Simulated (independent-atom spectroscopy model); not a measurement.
## X-ray reflectivity of ZrN / BN / Al₂O₃

Calculated: specular X-ray reflectivity by Parratt recursion with Névot-Croce roughness and Henke factors; no beam divergence or background; θ is the grazing angle of incidence, not 2θ. Photon energy 6930.3 eV; layers from the top.

| layer | density (g/cm³) | thickness (nm) | roughness of its top (nm) |
| --- | --- | --- | --- |
| ZrN | 6.74 | 18.4 | 0.57 |
| BN | 2 | 12.4 | 0.62 |
| Al₂O₃ | 3.95 | substrate | 0.37 |

```tsv
θ (°)	log₁₀ R
0.09	-0.01
0.13	-0.02
0.17	-0.03
0.21	-0.03
0.25	-0.04
0.29	-0.06
0.33	-0.07
0.37	-0.11
0.41	-0.23
0.45	-0.63
0.49	-1.31
0.53	-1.56
0.57	-1.20
0.61	-1.23
0.65	-1.74
0.69	-3.48
0.73	-2.04
0.77	-1.88
0.81	-2.09
0.85	-2.35
0.89	-2.53
0.93	-3.06
0.97	-3.41
1.01	-2.59
1.05	-2.41
1.09	-2.59
1.13	-3.23
1.17	-4.04
1.21	-3.39
1.25	-3.35
1.29	-3.37
1.33	-3.19
1.37	-3.18
1.41	-3.54
1.45	-5.32
1.49	-3.88
1.53	-3.48
1.57	-3.55
1.61	-3.93
1.65	-4.20
```

The reflectivity stays below one half from 0.45° on. Away from its ends the grid shows 5 minima deeper than 0.02 in log₁₀ R, and log₁₀ R is -4.2 at 1.65°.
